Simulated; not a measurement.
Task: Free-standing sheets of SnH, capped honeycomb (chair)-type layer and MoN4Si2, MA2Z4 (prismatic core, outer Z over the empty site)-type layer are relaxed with DFT-PBE with PAW potentials. Aligned at the vacuum level, what band offsets and what type of junction result?

Result: SnH: VBM -5.01, CBM -4.58 eV; MoN4Si2: VBM -5.35, CBM -3.63 eV. Valence offset 0.35 eV (SnH higher), conduction offset 0.95 eV (SnH lower): type I (straddling).

Mismatch of the primitive lattice constants: 4.717 against 2.910 Å, 62.1 %.

Natural alignment of Kohn–Sham levels: no interface dipole, strain or quasiparticle shift.

All cells were relaxed under the symmetry of their starts (and spin orders); stability against distortions was not tested throughout. Rows with no word on spin ran without spin polarisation. Spin–orbit coupling is left out wherever it is not named. Constructed layers (a layer type filled with these elements): SnH, capped honeycomb (chair)-type layer.

Potentials: the later of the program's two PAW sets.

Edges and masses are those of Kohn–Sham bands, whose gap is no quasiparticle gap.
